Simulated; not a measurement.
## How far is this Tl₂F from the hull?

Computed with DFT PBE, scalar-relativistic, plane waves, PAW. Settings: cutoff 420 eV, Γ-centred meshes spaced at most about 0.3 Å⁻¹, and about 0.25 Å⁻¹ or finer for metals (2π included), Gaussian smearing. No spin polarisation.

Formation energies are uncorrected and refer to the elements' standard structures at the same level (F₂ as a molecule).

These are static total energies at zero pressure. No dispersion correction is applied, so the spacing and binding between layers, chains or molecules are poorly described (TlF Pbcm). Spin–orbit coupling, which can matter for Tl, is left out.

The competitors are the elements and 4 reference phases of this chemical system (from databases or known types: Tl2F3, Tl3F, TlF, TlF3), relaxed at the same level; other known phases may be missing.

The candidate was reached from: random cell.

```
Tl F
1.0
     5.90767    0.00000    0.00000
     0.00000    5.90767    0.00000
     0.00000    0.00000    5.90767
Tl F
4 2
Direct
  0.75000 0.75000 0.75000
  0.25000 0.25000 0.75000
  0.25000 0.75000 0.25000
  0.75000 0.25000 0.25000
  0.00000 0.00000 0.00000
  0.50000 0.50000 0.50000
```

Task: Is it stable, and against what?

Result: Not stable. Its formation energy is -0.877 eV/atom. The lowest competing mixture at this composition is this:

| phase | space group | source | share of atoms | ΔE_f (eV/atom) |
| --- | --- | --- | --- | --- |
| Tl | - | element | 0.3333 | -0.0058 |
| TlF | Pbcm (No. 57) | Materials Project | 0.6667 | -1.731 |

The lowest database cell of Tl (-0.0058) lies slightly below the reference, hence the non-zero entry.

The mixture lies at -1.156 eV/atom, and the candidate lies 0.28 eV/atom above it. The candidate matches no cell in the subsets of the Crystallography Open Database and the Materials Project at hand. A phase this far over the hull is unlikely to be made. It has the cuprite type.
